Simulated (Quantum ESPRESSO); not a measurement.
# Moving one atom in Si3Ge4

Calculated results; nothing here was measured. They come from pw.x of Quantum ESPRESSO 7.5, a plane-wave density functional program, with PseudoDojo standard norm-conserving files (v0.5 for PBE, v0.4.1 for LDA and PBEsol). The cells are made up: elements, strain and atom displacements were drawn at random, and nothing was relaxed. There is no spin polarisation, spin-orbit coupling or dispersion term.

The cell has 8 sites of a zincblende or diamond lattice. Sites 1 to 4 hold Si Ge Si Ge; sites 5 to 8 hold Ge Si empty Ge. Cell vectors in Å: (5.459, 0.000, 0.000); (0.000, 5.459, 0.000); (0.000, 0.000, 5.459). Settings: PBE, cutoff 1061 eV, 6 x 6 x 6 k mesh shifted by half a step, Fermi-Dirac smearing of 0.1 eV.

Each run shifts the Ge atom on site 5 along z and leaves all else fixed. Site 3 is one of its nearest neighbours. E is the free energy of the cell above the lowest run shown.

| run | shift (Å) | Fz on site 5 (eV/Å) | Fz on site 3 (eV/Å) | P (GPa) | E (meV) |
| --- | --- | --- | --- | --- | --- |
| 1 | -0.1530 | 0.714 | 0.257 | 4.40 | 23.0 |
| 2 | -0.0966 | 0.095 | 0.433 | 4.45 | 0.0 |
| 3 | -0.0644 | -0.269 | 0.539 | 4.51 | 2.8 |
| 4 | -0.0274 | -0.695 | 0.667 | 4.61 | 20.6 |
| 5 | 0.0487 | -1.586 | 0.946 | 4.88 | 107.3 |
| 7 | 0.1534 | -2.804 | 1.355 | 5.43 | 337.4 |
| 6 | 0.0680 | ? | ? | ? | ? |

A rerun of one of these cells at 1347 eV and k mesh 8 x 8 x 8 moved values by no more than 0.007 eV in the cell's energy, 0.02 GPa in stress and 0.006 eV/Å in force.

## Worked fit

A parabola through the six runs shown gives Fz on site 5 = -1.011 - 11.51 u - 1.3 u² eV/Å, with u in Å and a scatter of 0.010 eV/Å. Minus the slope, 11.51 ± 0.18 eV/Å², is this atom's force constant along z at u = 0, with its periodic images moving too. The fitted force vanishes at u = -0.089 Å, where the energy should be lowest along this line. The error is the larger of the fit's own and the change that a cubic makes, rounded up.

## Withheld run

Question: what Fz on site 5 should run 6 give?

The fit gives -1.800 eV/Å. The calculation gave -1.812 eV/Å.

| run | shift (Å) | Fz on site 5 (eV/Å) | Fz on site 3 (eV/Å) | P (GPa) | E (meV) |
| --- | --- | --- | --- | --- | --- |
| 6 | 0.0680 | -1.812 | 1.019 | 4.96 | 140.1 |